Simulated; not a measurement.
An input:

Input:
```yaml
crystal:
  lattice:
    - [0.0, 2.560524, 2.560524]
    - [2.560524, 0.0, 2.560524]
    - [2.560524, 2.560524, 0.0]
  atoms:
    - { symbol: Se, position: [0.75, 0.75, 0.75] }
    - { symbol: Be, position: [0.0, 0.0, 0.0] }
kpoints:
  mp_grid: { grid: [8, 8, 8] }
basis: { xc_grid: 2 }
hamiltonian:
  xc: pbesol
  pseudopotentials: { kind: paw }
scf:
  occupations: { method: gaussian, width: 0.05 }
relax:
  f_tol: 0.02
  max_steps: 150
  cell: {}
output: { eigenvalues: true }
```

How many symmetry operations and irreducible k-points will the run report?

24 operations, 29 of 512 k-points.

With a cutoff of 420 eV, how many plane waves at Γ?

645.

It took about 4 core-seconds (a rough figure) on shared server cores.

Space group F-43m (zinc blende). Symmetry was held in the PBEsol relaxation.

Potentials: the later of the program's two PAW sets.

The program is a plane-wave DFT code.
